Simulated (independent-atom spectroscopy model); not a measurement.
## EuIn₂: electron backscattering and penetration

Material: EuIn₂, density 7.514 g/cm³ (from a cell in the Crystallography Open Database). Monte Carlo simulation with 6000 electron tracks, free-atom Dirac elastic cross sections and the Joy-Luo stopping power; no straggling, secondaries or channelling.

Beam tilt 45° from the normal.

| beam (keV) | backscatter coefficient | mean exit energy / beam energy | depth holding 99 % of tracks (nm) | median deposition depth (nm) | radius holding 90 % of exits (nm) |
| --- | --- | --- | --- | --- | --- |
| 5 | 0.48 | 0.76 | 140 | 38 | 78 |
| 7 | 0.48 | 0.77 | 230 | 62 | 130 |
| 20 | 0.51 | 0.79 | 1200 | 330 | 670 |

Run: 1.1 s of CPU time on 1 thread of Intel(R) Xeon(R) Processor @ 2.60GHz (shared host), peak memory 0.87 GiB.
